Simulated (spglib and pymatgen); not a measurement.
```yaml
crystal:
  lattice:
    - [3.67964, 0.00000, 0.00000]
    - [-1.83982, 3.18666, 0.00000]
    - [0.00000, 0.00000, 6.40953]
  atoms:
    - { symbol: Li, position: [0.00000, 0.00000, 0.50000] }
    - { symbol: Ti, position: [0.00000, 0.00000, 0.00000] }
    - { symbol: Se, position: [0.33333, 0.66667, 0.23765] }
    - { symbol: Se, position: [0.66667, 0.33333, 0.76235] }
```

Task: Compute the reciprocal basis b1, b2, b3 (a_i·b_j = 2π δ_ij).

Result: rows in 1/Å:
```
1.7076  0.9859  0.0000
0.0000  1.9717  0.0000
0.0000  0.0000  0.9803
```

Zone volume 3.300 Å⁻³.

Task: Reduce the Γ-centred 7×7×4 Monkhorst–Pack mesh by symmetry and time reversal: how many points are left?

Result: 28 of 196.

Task: Give a standard band path and its points in this reciprocal basis.

Result: One answer among several that fit: the path of Hinuma et al. (seekpath, lattice type hP2): Γ–M, M–K, K–Γ, Γ–A, A–L, L–H, H–A, L–M, H–K.

```csv
point,k1,k2,k3
Γ,0.0000,0.0000,0.0000
M,0.5000,0.0000,0.0000
K,0.3333,0.3333,0.0000
A,0.0000,0.0000,0.5000
L,0.5000,0.0000,0.5000
H,0.3333,0.3333,0.5000
```

Structure: Materials Project mp-1206595, relaxed with DFT. Analysis: spglib and pymatgen, 0.01 Å.
